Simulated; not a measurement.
Polymorphs of TiPbO$_{3}$, each relaxed with HSE06 in a plane-wave PAW code:

A: P4mm
a = b = 3.8075 Å, c = 4.6893 Å, α = β = γ = 90.00°

```csv
atom,site,symmetry,x,y,z
Ti,1b,4mm,0.5000,0.5000,0.5978
Pb,1a,4mm,0.0000,0.0000,0.1563
O,2c,2mm.,0.0000,0.5000,0.4863
O,1b,4mm,0.5000,0.5000,0.9635
```

B: cubic perovskite (Pm-3m)
a = 3.9228 Å, b = 3.9228 Å, c = 3.9228 Å, α = 90.00°, β = 90.00°, γ = 90.00°

```csv
atom,site,symmetry,x,y,z
Ti,1b,m-3m,0.5000,0.5000,0.5000
Pb,1a,m-3m,0.0000,0.0000,0.0000
O,3c,4/mm.m,0.0000,0.5000,0.5000
```

### Question
Put the candidates in order of energy per atom at 0 K, lowest first, for HSE06.

### Answer
A (+0 meV/atom), B (+44 meV/atom)

### Question
Give each one's gap.

### Answer
A 3.22 eV; B 2.72 eV.

Not the usual ambient phase: B. Relaxed far from the usual cell of the phase: A. All cells were relaxed under the symmetry of their starts (and spin orders); stability against distortions was not tested throughout. Named crystals with no word on spin ran without spin polarisation. Scalar-relativistic: spin–orbit coupling is off unless named, which matters more the heavier the elements.

Potentials: the earlier of the program's two PAW sets. The files were generated under PBE; for other functionals the program regenerates the frozen cores, and for LDA and PBEsol the local potential too.
